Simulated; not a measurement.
TaN (rock salt), relaxed and computed with several functionals (plane waves, PAW).

```csv
functional,a (Å),ΔH_f (eV/atom),B₀ by P(V) fit (GPa)
PBEsol,4.376,-1.04,356
PBE,…,…,…
r²SCAN,4.396,-0.95,351
```

### Question
Complete the blanks.

### Answer

- PBE, a (Å): 4.417
- PBE, ΔH_f (eV/atom): -0.82
- PBE, B₀ by P(V) fit (GPa): 329

All cells were relaxed under the symmetry of their starts (and spin orders); stability against distortions was not tested throughout. Rows with no word on spin ran without spin polarisation. Spin–orbit coupling is left out wherever it is not named.

Potentials: the later of the program's two PAW sets.

The program is a plane-wave DFT code.

Formation energies count from the lowest solids of the elements computed at the same level, not from gases.
